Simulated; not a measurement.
OsO$_{2}$ (rutile), relaxed with PBE (plane waves, PAW): a = b = 4.508 Å, c = 3.206 Å, α = β = γ = 90.00°.

* **ΔH_f (eV/atom)**: -0.88

The same phase is relaxed and computed with r²SCAN in the same code. What are the cell and these values now?

a = b = 4.4669 Å, c = 3.1927 Å, α = β = γ = 90.00°.

ΔH_f (eV/atom): -1.02

Standing as an ambient phase not checked: OsO2, rutile. All cells were relaxed under the symmetry of their starts (and spin orders); stability against distortions was not tested throughout. Rows with no word on spin ran without spin polarisation. Scalar-relativistic: spin–orbit coupling is off unless named, which matters more the heavier the elements.

Potentials: the later of the program's two PAW sets.

The program is a plane-wave DFT code.

Formation energies count from the lowest solids of the elements computed at the same level, not from gases.
